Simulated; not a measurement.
Starting cell, TaS$_{2}$ (CdI2 type):

```
TaS2
1.0
    3.36644     0.00000     0.00000
   -1.68322     2.91543     0.00000
    0.00000     0.00000     5.95434
Ta S
1 2
Direct
  0.00000   0.00000   0.00000
  0.33333   0.66667   0.25511
  0.66667   0.33333   0.74489
```

In this cell atom 3 (S, nearest neighbour Ta at 2.467 Å; its periodic images, 3.4 Å or more away, move with it) is moved by s along Cartesian x, unit vector (1.000, 0.000, 0.000); all other atoms and the cell stay fixed.

Computed with r2SCAN+rVV10 (plane waves to 500 eV, PAW, scalar-relativistic). k mesh 13×13×7 (Γ-centred), Fermi-Dirac smearing 0.05 eV. The energy includes the smearing's −TS. With partly filled bands, energies and forces of such displacements shift with the k mesh and the smearing. Spin-orbit coupling is left out, though Ta is heavy. TaS2 is run without spin polarisation. TaS2 was relaxed with its symmetry unable to fall. The zero of ΔE is the undisplaced structure.

Task: Give the computed ΔE (meV/cell) at s (Å) = -0.392, -0.196, -0.098, 0.294, 0.392, 0.490.

Result: 
```json
[
 {"s (Å)": "-0.392", "ΔE (meV/cell)": "505"},
 {"s (Å)": "-0.196", "ΔE (meV/cell)": "124"},
 {"s (Å)": "-0.098", "ΔE (meV/cell)": "31"},
 {"s (Å)": "0.294", "ΔE (meV/cell)": "282"},
 {"s (Å)": "0.392", "ΔE (meV/cell)": "505"},
 {"s (Å)": "0.490", "ΔE (meV/cell)": "792"}
]
```

(For displaced atoms, the force is minus the slope of the energy, and its curvature is a force constant, which sets phonon frequencies.)
